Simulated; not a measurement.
**How far is this In₂Au from the hull?**

Computed with an electronic-structure code, DFT PBE, scalar-relativistic, plane waves, PAW. Settings: cutoff 420 eV, Γ-centred meshes spaced at most about 0.3 Å⁻¹, and about 0.25 Å⁻¹ or finer for metals (2π included), Gaussian smearing. No spin polarisation.

Formation energies are uncorrected and refer to the elements' standard structures at the same level.

All energies are static (0 K, no zero-point motion). These runs have no spin–orbit coupling, which can matter for Au.

The competitors are the elements and 4 reference phases of this chemical system (from databases or known types: In2Au, In2Au3, In3Au10, InAu3), relaxed at the same level; some compounds that the Crystallography Open Database lists (In3Au7, In4Au9) aren't among them, so the margin is a lower bound.

The candidate was reached from: random cell.

```cif
data_structure
_symmetry_space_group_name_H-M 'P 1'
_symmetry_Int_Tables_number 1
_cell_length_a 4.8038
_cell_length_b 4.8038
_cell_length_c 4.8038
_cell_angle_alpha 60.000
_cell_angle_beta 60.000
_cell_angle_gamma 60.000
_cell_volume 78.39
loop_
_atom_site_label
_atom_site_type_symbol
_atom_site_fract_x
_atom_site_fract_y
_atom_site_fract_z
_atom_site_occupancy
In1 In 0.50000 0.50000 0.50000 1
In2 In 0.25000 0.25000 0.25000 1
Au1 Au 0.75000 0.75000 0.75000 1
```

**Question.** Is it stable, and against what?

**Answer.** Not the lowest form: another structure of the same formula lies lower. Its formation energy is 0.011 eV/atom. The lowest competing phase at this composition is this:

```
phase      space group             source  share of atoms  ΔE_f (eV/atom)
In2Au  Fm-3m (No. 225)  Materials Project          1.0000          -0.244
```

The candidate lies 0.26 eV/atom above this phase. Its margin to the true hull is at least that. The candidate matches no cell in the subsets of the Crystallography Open Database and the Materials Project at hand. The margin is far too high for a likely synthesis.
